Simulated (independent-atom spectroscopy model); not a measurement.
Ca₇ReN₆: neutron scattering length density

Material: Ca₇ReN₆, density 3.958 g/cm³ (from a DFT-relaxed cell). Calculated from tabulated bound coherent scattering lengths (real part) and cross sections, with absorption scaled as 1/v; nuclear scattering only.

Wavelength 1.54 Å.

```
Scattering length density                                : 4.25 × 10⁻⁶ Å⁻²
Critical q                                               : 0.0146 Å⁻¹
Absorption coefficient                                   : 0.386 cm⁻¹
Incoherent coefficient                                   : 0.0184 cm⁻¹
N × coherent cross section (no crystal structure)        : 0.416 cm⁻¹
1/e length, absorption and incoherent                    : 24.7 mm
X-ray scattering length density at Cu Kα (rₑNΣf₁, Henke) : 31.1 × 10⁻⁶ Å⁻²
```
